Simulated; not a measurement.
According to PBE+D3(BJ) (plane waves, PAW), LiNbSe₂ in the hexagonal phase (P6_3/mmc; Se on 4f, Nb on 2b, Li on 2a) relaxes to a = 3.474 Å, c = 13.246 Å. Se has 6 nearest neighbours from 2.59 Å (trigonal prismatic); Nb has 6 nearest neighbours from 2.61 Å (trigonal prismatic); Li has 6 nearest neighbours from 2.59 Å (octahedral). Its formation energy from the elements is -1.15 eV/atom, with no fitted shifts.

The Kohn–Sham gap is 0.61 eV (indirect). The valence maximum lies at Γ and the conduction minimum on the K–Γ line, 45 % of the way from K (6 equivalent valleys). Gap from PBE+D3(BJ) with spin–orbit coupling: 0.60 eV. Electrons at the band edge weigh 0.40, 0.52, 0.64 mₑ (principal values). The hole mass is 0.61, 0.61, 0.78 mₑ (principal values).

An equation-of-state fit gives a bulk modulus of 77.4 GPa. The relaxed-ion elastic constants in GPa are C11 = 167, C12 = 43.8, C13 = 42.8, C33 = 121, C44 = 57.3. The elastic constants imply a Debye temperature near 384 K. Perturbation theory gives ε∞ = 15.9 (xx = yy), 8.73 (zz). Letting the ions move raises it to ε0 = 17.5 (xx = yy), 13.1 (zz). Born charges are Se -0.44, Nb -0.54, Li +1.42 e. Without the LO–TO term the highest mode at Γ lies at 419 cm⁻¹. Bader charges are Se -1.05, Nb +1.24, Li +0.87 e.

A made-up cell: these elements were put on the sites of a structure type; the Crystallography Open Database copy checked does not list it. Its standing as an ambient phase is unchecked. Symmetry was held in the PBE+D3(BJ) relaxation; of distortions, only those at the zone centre were tested. No spin polarisation was allowed. The references are the lowest solids computed at this level, not always the standard phases. Spin–orbit coupling is left out wherever it is not named.

Potentials: the later of the program's two PAW sets.
